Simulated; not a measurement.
NbP₄Si₂:
```yaml
crystal:
  lattice:
    - [3.53381, 0.00000, 0.00000]
    - [-1.76691, 3.06037, 0.00000]
    - [0.00000, 0.00000, 45.00000]
  atoms:
    - { symbol: P, position: [0.33333, 0.66667, 0.39520] }
    - { symbol: Si, position: [0.66667, 0.33333, 0.41728] }
    - { symbol: P, position: [0.66667, 0.33333, 0.46693] }
    - { symbol: Nb, position: [0.00000, 0.00000, 0.50000] }
    - { symbol: P, position: [0.66667, 0.33333, 0.53307] }
    - { symbol: Si, position: [0.66667, 0.33333, 0.58272] }
    - { symbol: P, position: [0.33333, 0.66667, 0.60480] }
```
The layer is periodic in x and y and isolated along z.

Relaxed with PBE.

Question: All from DFT-PBE with PAW potentials, unless another level is named. Give the electronic character.

Answer: metallic.

Question: What about the work function?

Answer: 5.38 eV.

Question: Give the gap with spin–orbit coupling.

Answer: none.

Space group P-6m2 (MA2Z4 (prismatic core, outer Z over the empty site)-type). The layer was typed in or built on a layer type; whether it exists free-standing was not checked. The cell was relaxed with PBE under the symmetry of its start; its stability against distortions is not shown here. The workflow began spin-polarised and lost its moments. The cell computed holds one Nb atom, so no antiferromagnetic order was within reach. Scalar-relativistic: spin–orbit coupling is off unless named, which matters more the heavier the elements.

Potentials: the later of the program's two PAW sets.
